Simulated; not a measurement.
KNbO₃:
```xyz
5
Lattice="3.9962 0.0000 0.0000 0.0000 3.9962 0.0000 0.0000 0.0000 3.9962" Properties=species:S:1:pos:R:3 pbc="T T T"
K      0.0000     0.0000     0.0000
Nb     1.9981     1.9981     1.9981
O      0.0000     1.9981     1.9981
O      1.9981     1.9981     0.0000
O      1.9981     0.0000     1.9981
```

x, y and z are the axes in which the lattice vectors are written.

Question: Give the high-frequency dielectric tensor and the Born effective charge tensors of the independent atoms from DFPT, plane-wave PAW r²SCAN.

Answer: 
ε∞:
```
5.74  0.00  0.00
0.00  5.74  0.00
0.00  0.00  5.74
```
Z* of atom 1 (K), rows: field, columns: displacement, in e:
```
1.12  0.00  0.00
0.00  1.12  0.00
0.00  0.00  1.12
```
Z* of atom 2 (Nb), rows: field, columns: displacement, in e:
```
9.39  0.00  0.00
0.00  9.39  0.00
0.00  0.00  9.39
```
Z* of atom 3 (O), rows: field, columns: displacement, in e:
```
-7.12   0.00   0.00
 0.00  -1.70   0.00
 0.00   0.00  -1.70
```

Static charges for comparison (Bader): K1 +0.84, Nb2 +2.89, O3 -1.24 e. Born charges measure polarisation by displacement and can exceed these by far.

Space group Pm-3m (cubic perovskite). This is a known high-temperature phase of the composition, computed here at zero pressure and temperature. Symmetry was held in the r²SCAN relaxation. At this level the phase is dynamically unstable (imaginary phonons). The run is not spin-polarised. Scalar-relativistic: spin–orbit coupling is off unless named, which matters more the heavier the elements.

Potentials: the later of the program's two PAW sets.
